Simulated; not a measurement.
A starting guess for Si:

```yaml
crystal:
  lattice:
    - [1.92000, 1.10851, 21.94743]
    - [-1.92000, 1.10851, 21.94743]
    - [0.00000, -2.21703, 21.94743]
  atoms:
    - { symbol: Si, position: [0.91071, 0.91071, 0.91071] }
    - { symbol: Si, position: [0.94643, 0.94643, 0.94643] }
    - { symbol: Si, position: [0.29167, 0.29167, 0.29167] }
    - { symbol: Si, position: [0.32738, 0.32738, 0.32738] }
    - { symbol: Si, position: [0.67262, 0.67262, 0.67262] }
    - { symbol: Si, position: [0.70833, 0.70833, 0.70833] }
    - { symbol: Si, position: [0.05357, 0.05357, 0.05357] }
    - { symbol: Si, position: [0.08929, 0.08929, 0.08929] }
    - { symbol: Si, position: [0.76786, 0.76786, 0.76786] }
    - { symbol: Si, position: [0.80357, 0.80357, 0.80357] }
    - { symbol: Si, position: [0.48214, 0.48214, 0.48214] }
    - { symbol: Si, position: [0.51786, 0.51786, 0.51786] }
    - { symbol: Si, position: [0.19643, 0.19643, 0.19643] }
    - { symbol: Si, position: [0.23214, 0.23214, 0.23214] }
```

What pressure and largest force component does r²SCAN (plane waves, PAW) find here?

0.7 GPa and 0.14 eV/Å.

Cell and atoms are relaxed under the start's symmetry. What changes?

The volume grows by 0.7 % and the energy changes by -1 meV/atom; space group R-3m. Structure at the end of this first relaxation, on a coarse k-mesh:
```yaml
crystal:
  lattice:
    - [1.92266, 1.11005, 22.04118]
    - [-1.92266, 1.11005, 22.04118]
    - [0.00000, -2.22010, 22.04118]
  atoms:
    - { symbol: Si, position: [0.91060, 0.91060, 0.91060] }
    - { symbol: Si, position: [0.94651, 0.94651, 0.94651] }
    - { symbol: Si, position: [0.29179, 0.29179, 0.29179] }
    - { symbol: Si, position: [0.32740, 0.32740, 0.32740] }
    - { symbol: Si, position: [0.67260, 0.67260, 0.67260] }
    - { symbol: Si, position: [0.70821, 0.70821, 0.70821] }
    - { symbol: Si, position: [0.05349, 0.05349, 0.05349] }
    - { symbol: Si, position: [0.08940, 0.08940, 0.08940] }
    - { symbol: Si, position: [0.76803, 0.76803, 0.76803] }
    - { symbol: Si, position: [0.80363, 0.80363, 0.80363] }
    - { symbol: Si, position: [0.48218, 0.48218, 0.48218] }
    - { symbol: Si, position: [0.51782, 0.51782, 0.51782] }
    - { symbol: Si, position: [0.19637, 0.19637, 0.19637] }
    - { symbol: Si, position: [0.23197, 0.23197, 0.23197] }
```

The start of the workflow was typed in or built on a structure type; neither database checked (COD, Materials Project) lists it. It is not the phase usual at ambient conditions (space group No. 227). The r²SCAN relaxation kept the symmetry of its start; whether a distortion lowers the energy is not shown.

Potentials: the later of the program's two PAW sets.
